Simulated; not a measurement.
Data:

HfSO:
```cif
data_Hf4O4S4
_chemical_formula_sum 'Hf4 S4 O4'
_space_group_name_H-M_alt 'P 1'
_space_group_IT_number 1
_cell_length_a 5.64535
_cell_length_b 5.64535
_cell_length_c 5.64535
_cell_angle_alpha 90.000
_cell_angle_beta 90.000
_cell_angle_gamma 90.000
loop_
_space_group_symop_operation_xyz
  'x, y, z'
loop_
_atom_site_label
_atom_site_type_symbol
_atom_site_fract_x
_atom_site_fract_y
_atom_site_fract_z
_atom_site_occupancy
Hf1 Hf 0.68004 0.81996 0.18004 1
Hf2 Hf 0.81996 0.18004 0.68004 1
Hf3 Hf 0.18004 0.68004 0.81996 1
Hf4 Hf 0.31996 0.31996 0.31996 1
S1 S 0.91753 0.41753 0.08247 1
S2 S 0.58247 0.58247 0.58247 1
S3 S 0.41753 0.08247 0.91753 1
S4 S 0.08247 0.91753 0.41753 1
O1 O 0.40573 0.59427 0.09427 1
O2 O 0.09427 0.40573 0.59427 1
O3 O 0.90573 0.90573 0.90573 1
O4 O 0.59427 0.09427 0.40573 1
```

This is the PBEsol-relaxed structure.

All from PBEsol in a plane-wave PAW code, unless another level is named. Predict the gap with spin–orbit coupling.

2.64 eV.

Predict the electron effective mass.

0.82, 0.89, 0.89 mₑ (principal values).

Next, the conduction-band minimum?

on the Γ–R line, 79 % of the way from Γ (8 equivalent valleys).

Space group P2_13. The first step of the workflow began from a Materials Project structure, measured or hypothetical; the Crystallography Open Database copy checked does not list it. Whether it is the stable phase at ambient conditions was not checked. The PBEsol relaxation kept the symmetry of its start; its stability against distortions is not shown here. No spin polarisation was allowed. Spin–orbit coupling is left out wherever it is not named.

Potentials: the later of the program's two PAW sets.
